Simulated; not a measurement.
**Stress against strain in Si$_{2}$Mo**

```
CELL_PARAMETERS angstrom
-1.60000 1.60000 3.93050
1.60000 -1.60000 3.93050
1.60000 1.60000 -3.93050
ATOMIC_POSITIONS crystal
Si 0.33300 0.33300 0.00000
Si 0.66700 0.66700 0.00000
Mo 0.00000 0.00000 0.00000
```

Atom numbers follow the list: Si1, Si2, Mo3.

Conventional cell: a = 3.200 Å, b = 3.200 Å, c = 7.861 Å, α = 90.00°, β = 90.00°, γ = 90.00°. Si (atom 1) has 5 Si at 2.61 to 2.63 Å and 5 Mo at 2.62 Å as nearest neighbours. Around Mo (atom 3) lie 10 Si at 2.62 Å.

The cell comes from COD entry 1010282, which wasn't checked; take it as a given geometry. It is an old determination, and later ones may differ.

Level of theory: DFT, PBEsol, all-electron LAPW, scalar-relativistic.

Sampling and basis: a Γ-centred 16×16×16 k mesh, Fermi–Dirac smearing of 0.08 eV, basis error target 1 meV/atom, no spin polarisation.

The strain is applied along the Cartesian axes of the cell as listed (the other components stay zero). Fractional coordinates are held (clamped ions).

σ is the change of stress from the unstrained cell, whose pressure is -2.68 GPa (positive in compression); in σ tension is positive, so slopes are stress–strain coefficients at that pressure. In a metal the k mesh adds noise.

Only quantities that a quadratic follows smoothly over the whole series are listed; rougher ones are left out.

```
    εzz  σzz (GPa)  σxx (GPa)
-0.0200     -11.03      -1.93
 0.0000       0.00       0.00
 0.0100       4.83       0.89
 0.0200       9.22       1.74
```

Fit the series and read off the stiffness at zero strain.

Least-squares fits y = p0 + p1 x + p2 x² to the rows give σzz (GPa): p1 = 506, p2 = -2300; σxx (GPa): p1 = 91.7, p2 = -230. So C33 = 506 GPa and C13 = 92 GPa, for these axes.

One run, at εzz = -0.0100, is withheld. Predict its row.

The fits give -5.29, -0.94; the run gave -5.28, -0.94.

Time and hardware: 5 timed runs behind this (inputs of 3 atoms) took 2.2 to 3.9 min of wall time each (median 3.6 min), on one thread of Intel Xeon Platinum 8259CL (Skylake/Cascade Lake) or Intel Xeon at 2.5 GHz (Skylake/Cascade Lake). Launch command: `dft run input.yaml --threads 1 --pin off --max-ram 4096MiB --backend cpu --events-out ev --progress --plain --runs-dir out`. The hosts were shared with other jobs. The program was a development build.
